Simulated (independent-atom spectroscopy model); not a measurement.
Calculated for a thin film: kinematic factor at the mean atomic weight, Rutherford cross section in the laboratory frame with L'Ecuyer screening, area = atoms × cross section. Energy loss, isotope splitting and nuclear resonances are left out, resolution is ideal, and atoms about as light as the ion give no peak. Conditions: 2 MeV ⁴He ions, scattering angle 150°.

Q: Which composition gives this spectrum?

| energy (keV) | relative intensity |
| --- | --- |
| 169 | 0.81 |
| 770 | 21.1 |
| 1523 | 28.6 |
| 1552 | 100.0 |

In this model the signal per atom, relative to the largest, is 0.00609 for the peak at 169, 0.0793 for the peak at 770, 0.857 for the peak at 1523, 1.00 for the peak at 1552.

A. Li₅Mn₂Co₃O₁₀
B. Li₃Mn₃CoO₈
C. Li₄MnCo₃O₈
D. Li₃MnCo₂O₆

A: C. Assignments: 169 Li, 770 O, 1523 Mn, 1552 Co. Intensity over signal per atom gives Li 0.81/0.00609 ≈ 130, O 21.1/0.0793 ≈ 270, Mn 28.6/0.857 ≈ 33, Co 100.0/1.00 ≈ 100, in the ratio 4 : 8 : 1 : 3.
